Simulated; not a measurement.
A run. Input:

Input:
```yaml
crystal:
  lattice:
    - [3.551973536, -2.4946485897, 0.0]
    - [3.551973536, 2.4946485897, 0.0]
    - [0.0, 0.0, 7.1157054309]
  atoms:
    - { symbol: Ba, position: [0.7497356055, 0.2502643945, 0.25] }
    - { symbol: Ba, position: [0.2502643945, 0.7497356055, 0.75] }
kpoints:
  mp_grid: { grid: [10, 10, 6] }
basis: { xc_grid: 2 }
hamiltonian:
  xc: pbe
  pseudopotentials: { kind: paw }
scf:
  occupations: { method: gaussian, width: 0.1 }
relax:
  f_tol: 0.01
  max_steps: 60
  cell: { stress_tol: 0.004 }
output: { eigenvalues: true }
```

Output (shortened):

```
Pseudopotential: Ba, paw, valence charge 10
Functional definition: PBE
Crystal: 2 atoms, lattice volume = 126.103 Å³
Basis set: ecut = 420 eV, 2477 PW (Γ), exchange–correlation on 60×60×96 points (8 copies of the dense FFT grid, shifted against one another)
Bands: 14, of which v1, the nominal top of the filled ones, is band 10 counted from 1 (9 counted from 0)
Symmetry: 8 space group operations
Space group: Cmcm (ITA 63), of the structure as read, at distance tolerance 5.0e-5 Å
k-points: 124 of 600
SCF 1 converged in 6 iterations: F = -11899.086243 eV  dr2 = 3.69e-9
relax step   1: F+E_penalty+E_count = -11899.08624256 eV  Δ(F+E_penalty+E_count) = +0.000e0 eV  max|allowed force component| = 1.779e-3 eV/Å  Δτ_max = 0.0000 Å  P = +0.033 GPa  Ω = 126.103 Å³  (6 SCF iters, dr2 threshold 1.00e-7 eV, accepted)
Crystal: 2 atoms, lattice volume = 126.233 Å³
Basis set: ecut = 420 eV, 2485 PW (Γ), exchange–correlation on 60×60×96 points (8 copies of the dense FFT grid, shifted against one another)
SCF 2 converged in 3 iterations: F = -11899.086285 eV  dr2 = 5.67e-9
relax step   2: F+E_penalty+E_count = -11899.08628508 eV  Δ(F+E_penalty+E_count) = -4.252e-5 eV  max|allowed force component| = 8.162e-4 eV/Å  Δτ_max = 0.0007 Å  P = +0.024 GPa  Ω = 126.233 Å³  energy of the carried Pulay correction = -1.086e-6 eV  (3 SCF …
Crystal: 2 atoms, lattice volume = 126.739 Å³
SCF 3 converged in 4 iterations: F = -11899.086371 eV  dr2 = 4.77e-9
relax step   3: F+E_penalty+E_count = -11899.08637111 eV  Δ(F+E_penalty+E_count) = -8.603e-5 eV  max|allowed force component| = 1.291e-3 eV/Å  Δτ_max = 0.0003 Å  P = -0.011 GPa  Ω = 126.739 Å³  energy of the carried Pulay correction = -5.323e-6 eV  (4 SCF …
Crystal: 2 atoms, lattice volume = 126.585 Å³
SCF 4 converged in 5 iterations: F = -11899.086400 eV  dr2 = 5.91e-11
relax step   4: F+E_penalty+E_count = -11899.08639972 eV  Δ(F+E_penalty+E_count) = -2.861e-5 eV  max|allowed force component| = 7.158e-5 eV/Å  Δτ_max = 0.0009 Å  P = -0.001 GPa  Ω = 126.585 Å³  energy of the carried Pulay correction = -4.032e-6 eV  (5 SCF …
Crystal: 2 atoms, lattice volume = 126.570 Å³
SCF 5 converged in 5 iterations: F = -11899.086403 eV  dr2 = 4.65e-12
relax step   5: F+E_penalty+E_count = -11899.08640277 eV  Δ(F+E_penalty+E_count) = -3.047e-6 eV  max|allowed force component| = 1.023e-6 eV/Å  Δτ_max = 0.0001 Å  P =  0.000 GPa  Ω = 126.570 Å³  energy of the carried Pulay correction = -3.910e-6 eV  (5 SCF …
Crystal: 2 atoms, lattice volume = 126.567 Å³
Basis set: ecut = 420 eV, 2493 PW (Γ), exchange–correlation on 60×60×96 points (8 copies of the dense FFT grid, shifted against one another)
SCF 6 converged in 6 iterations: F = -11899.086403 eV  dr2 = 3.94e-14
relax step   6: F+E_penalty+E_count = -11899.08640330 eV  Δ(F+E_penalty+E_count) = -5.351e-7 eV  max|allowed force component| = 3.892e-5 eV/Å  Δτ_max = 0.0000 Å  P = +0.000 GPa  Ω = 126.567 Å³  energy of the carried Pulay correction = -3.881e-6 eV  (6 SCF iters, accepted)
Crystal: 2 atoms, lattice volume = 126.567 Å³
SCF 7 converged in 5 iterations: F = -11899.086407 eV  dr2 = 1.57e-14
relax step   7: F+E_penalty+E_count = -11899.08640712 eV  Δ(F+E_penalty+E_count) = -3.814e-6 eV  max|allowed force component| = 3.892e-5 eV/Å  Δτ_max = 0.0000 Å  P = +0.000 GPa  Ω = 126.567 Å³  stress off target by 5.85e-5 GPa  SCF on the basis re-selected at …
SCF converged after 5 iterations
Stability not checked: this state was not tested for a lower state beside it, because too few of the mixer's solves of this state at the end of the SCF gave a …
Free energy (F): -11899.086407 eV
Harris-Foulkes:  -11899.086407 eV  (|F-HF|=3.64e-12)
Internal energy: -11899.074049 eV  (E = F + TS)
E sigma→0 (E₀):  -11899.080228 eV
Entropy (-TS):   -0.012358 eV (-6.179 meV/atom)
Fermi energy:    5.783433 eV
--- Per-component energies (eV) ---
  E_band       = -170.603113
  E_kinetic    = 332.693800
  E_local      = -756.343570  (includes V_loc(G=0)·N_el)
  E_nonlocal   = 114.181103
  E_hartree    = 238.737313
  E_xc         = -332.964973
  E_vxc        = -267.077605  (∫ρ·V_xc dr)
  E_paw        = -10451.648127  (= ΣΔE_a)
  E_vpaw       = -71.531465  (= ΣTr[D̂ρ^β])
  E_aug_tail   = -0.000003  (compensation charges beyond the density's cutoff)
  E_ewald      = -1043.729593
  E_smearing   = -0.012358  (= −TS)
  E_closure    = 0.000000  (closes the sum)
  Σ components = -11899.086407   (vs F -11899.086407, Δ=0.00e0)
--- Forces (eV/Å), atoms counted from 1 ---
  atom   1  Ba     0.00000000    -0.00003892     0.00000000
  atom   2  Ba     0.00000000     0.00003892     0.00000000
  max |Σ_I F_I| component: 0.0 eV/Å
--- Stress (GPa, compression-positive) ---
        0.000058       0.000000       0.000000
        0.000000       0.000041       0.000000
        0.000000       0.000000      -0.000007
  P = ⅓ Tr σ = 0.0000 GPa (0.000 kbar)
--- Band table (eV; the first three rows and the last of 124) ---
  k-point 0: bands = ["-23.0745", "-23.0321", "-8.4809", "-8.1744", "-8.0315", "-8.0288", "-8.0286", "-8.0278", "3.0619", "4.9193", "6.4908", "7.0208", "7.6249", "7.6336"]
  k-point 1: bands = ["-23.0717", "-23.0350", "-8.4526", "-8.1649", "-8.0611", "-8.0388", "-8.0312", "-8.0280", "3.1911", "4.8518", "6.5457", "6.8682", "7.5122", "7.5718"]
  k-point 2: bands = ["-23.0639", "-23.0428", "-8.3739", "-8.1482", "-8.1388", "-8.0660", "-8.0305", "-8.0287", "3.5535", "4.5673", "6.7056", "6.7421", "7.2477", "7.2983"]
  k-point 123: bands = ["-23.0161", "-23.0161", "-8.4139", "-8.4139", "-8.2618", "-8.2618", "-8.1910", "-8.1910", "5.5731", "5.5731", "5.9738", "5.9738", "7.5621", "7.5621"]
--- Relaxed structure (6 steps of the walk, 6 accepted, 1 SCFs on fresh bases) ---
  F+E_penalty+E_count = -11899.08640712 eV   max|allowed force component| = 3.892e-5 eV/Å   (the final SCF, on the basis selected at the relaxed cell)
  cell:  # Å, volume = 126.5671 Å³
    - [3.545819944457805, -2.5136118438714, 7.687966573155166e-19]
    - [3.545819944457805, 2.5136118438714, 7.687966573155058e-19]
    - [1.540138318676299e-18, 0.0, 7.100288319238114]
  atoms:
    - { symbol: Ba, position: [0.7499942888645192, 0.2500057111354806, 0.24999999999999997] }
    - { symbol: Ba, position: [0.2500057111354806, 0.7499942888645192, 0.7499999999999999] }
```

Cost: about 80 core-seconds (a rough figure) on shared cores.

Space group Fmmm (nearly bcc (W type)). The cell lies within 0.08 Å of space group Im-3m (bcc (W type)), so the lower symmetry may be a remainder of the relaxation. The cell was relaxed with PBE under the symmetry of its start. Point labels and valley counts follow the cell and symmetry of the run, lower than the named group. Scalar-relativistic: spin–orbit coupling is off unless named, which matters more the heavier the elements.

Potentials: the later of the program's two PAW sets.

The program is a plane-wave DFT code.
